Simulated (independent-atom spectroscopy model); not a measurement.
Simulated: angle-resolved photoelectron peak ratio of a uniform film on a substrate, with effective attenuation lengths from TPP-2M inelastic mean free paths (nominal band gaps) corrected for elastic scattering by the single-scattering albedo, Dirac-Hartree-Slater cross sections, magic-angle geometry in the dipole approximation. Angles are from the surface normal. Film ZnO (5.34 g/cm³) on InP (4.81 g/cm³), photon energy 5414.7 eV, peaks Zn 2s (film) and In 2p3/2 (substrate).

Attenuation lengths: 5.86 nm for the film peak in the film, 2.62 nm for the substrate peak in the film and 2.98 nm in the substrate.

Task: The model is R = R∞·[1 − exp(−d/(L_f cos θ))]/exp(−d/(L_s cos θ)), with L_f and L_s the lengths of the film and substrate peaks in the film, and R∞ = 0.5105 the ratio of the two bulk signals. How thick is the film?

```csv
emission angle (°),film/substrate ratio
0,7.39
10,7.80
20,9.21
30,12.5
40,20.6
45,29.3
50,46.0
55,83.0
```

Result: d = 7.8 nm. At normal emission 1 − exp(−d/L_f) = 0.736 and exp(−d/L_s) = 0.0508, which gives R ≈ 7.39.
